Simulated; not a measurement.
A relaxed database cell of NbAgO$_{3}$: Pm-3m (No. 221), cP5, cubic perovskite type; a = b = c = 3.9499 Å, α = β = γ = 90.00°; Nb 1a (0.000, 0.000, 0.000); Ag 1b (0.500, 0.500, 0.500); O 3d (0.000, 0.000, 0.500). Computed with PBEsol (plane waves to 420 eV, PAW, scalar-relativistic). Element references, the lowest calculated here: Nb (Im-3m), Ag (Fm-3m), O (C2/m, ferromagnetic, forced by one molecule a cell; α-O2 is antiferromagnetic); gases are represented by their molecular solids.

Total energies (eV/atom, σ → 0; comparable only within this code, potentials and settings):

```
phase           E (eV/atom)
--------------  -----------
NbAgO3 (Pm-3m)    -2740.350
Nb (Im-3m)        -4495.455
Ag (Fm-3m)        -7522.250
O (C2/m)           -558.291
Ag2O (Pn-3m)      -5200.968
Nb2O5 (C2/c)      -1685.894
```

Question: What is the formation energy of this Pm-3m form of NbAgO3 from the elements?

Answer: E_f = -2740.350 − [1 × (-4495.455) + 1 × (-7522.250) + 3 × (-558.291)] / 5 = -1.83 eV/atom (-9.2 eV per formula unit).

Question: How does this cell stand against the other phases calculated?

Answer: It lies 0.07 eV/atom above their hull: NbAgO3 → 0.5 Ag2O + 0.5 Nb2O5 (Ag2O Pn-3m, Nb2O5 C2/c) releases that much. A lower structure of this composition may exist.

Hull of the energies calculated here, no anion corrections, zero temperature, no zero-point energy; an uncalculated phase could lie lower. Values are rounded to 0.01 eV/atom. Not shown to be the ambient phase of their composition (a lower form may be missing, and a cell relaxed within its start's symmetry can be a saddle point): NbAgO3 (Pm-3m). The compounds carry no spin polarisation. No Hubbard U is applied.
